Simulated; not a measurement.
What strain does to CuScSe₂ (ordering on rocksalt)

CuScSe₂ as one 4-atom ordering (R-3m) on the rocksalt lattice, relaxed with r2SCAN in a PAW code. The symmetry is R-3m (No. 166, trigonal); a = 3.851 Å, c = 18.282 Å in the conventional setting, 19.57 Å³ an atom. Cu is surrounded by 6 Se at 2.67 Å; Sc is surrounded by 6 Se at 2.72 Å; Se is surrounded by 3 Cu at 2.67 Å and 3 Sc at 2.72 Å.

The axes x, y and z are those of this cell:
```
CELL_PARAMETERS angstrom
1.92546 1.11167 6.09396
-1.92546 1.11167 6.09396
0.00000 -2.22333 6.09396
ATOMIC_POSITIONS crystal
Cu 0.00000 0.00000 0.00000
Sc 0.50000 0.50000 0.50000
Se 0.25215 0.25215 0.25215
Se 0.74785 0.74785 0.74785
```

Unstrained: With PBE the valence top lies at T and the conduction bottom at F, 0.464 eV higher; the smallest vertical gap, at T, is 1.038 eV. The r2SCAN gap is indirect, 0.705 eV (T to F), below the direct gap of 1.285 eV at F. HSE06 gives an indirect gap of 1.435 eV, from T to F; the least direct gap is 2.207 eV at T. Meshes: PBE 8×8×8, r2SCAN 8×8×8, HSE06 6×6×6. Strains are changes of length per length. After each strain the atoms were relaxed again with r2SCAN in this cell and within any symmetry left, so distortions that break it or need a larger cell weren't tested; points keep the names that they have in the unstrained zone. Spin-unpolarised throughout. Whether this structure exists isn't addressed.

Changes of the least gap in eV (an overlap counts as a negative gap):
```
                                                      strain  volume change (%)  space group     PBE  r2SCAN   HSE06  energy rise, r2SCAN (meV/atom)
                                     uniaxial +2.0 % along x               +2.0         C2/m  +0.010  +0.008       –                             3.1
                                     uniaxial -3.0 % along z               -3.0         R-3m  +0.055  +0.049  +0.041                             6.8
epitaxial +2.5 % in the xy plane, free normal strain -2.18 %               +2.8         R-3m  +0.206  +0.195  +0.243                            10.5
                            isotropic -4.0 % on every length              -11.5         R-3m  -0.253  -0.255  -0.355                            80.9
```

Uniaxial +2.0 % along x, other directions held. r2SCAN: the gap goes from 0.705 to 0.713 eV (+0.008 eV). Stress change with r2SCAN, compression positive: xx -2.52, yy -1.08, zz -0.97, yz +0.24 GPa.

Uniaxial -3.0 % along z, other directions held. HSE06: the gap goes from 1.435 to 1.477 eV (+0.041 eV). Stress change with r2SCAN, compression positive: xx +1.78, yy +1.78, zz +3.84 GPa.

Epitaxial +2.5 % in the xy plane, free normal strain -2.18 %. HSE06: the gap goes from 1.435 to 1.678 eV (+0.243 eV). Stress change with r2SCAN, compression positive: xx -3.38, yy -3.38, zz +0.03 GPa.

Isotropic -4.0 % on every length. HSE06: the gap goes from 1.435 to 1.080 eV (-0.355 eV). Stress change with r2SCAN, compression positive: xx +13.15, yy +13.15, zz +12.38 GPa. For HSE06, dE_g/d ln V = 2.9 eV over this step.

Spin-orbit coupling is left out.

Wall time of the runs with 4 atoms in the input: PBE single point (5 runs), 6.2 to 14 s each; r2SCAN single point (5 runs), 13 to 34 s each; HSE06 single point (4 runs), 6.1 to 6.4 min each. They ran on 4 threads of Arm Neoverse N1. Launch command: `dft run input.yaml --threads 4 --pin off --max-ram 4608MiB --backend cpu --events-out ev --progress --plain --runs-dir out`. Each time covers all that its run computed. The hosts were shared, and the program was a development build.
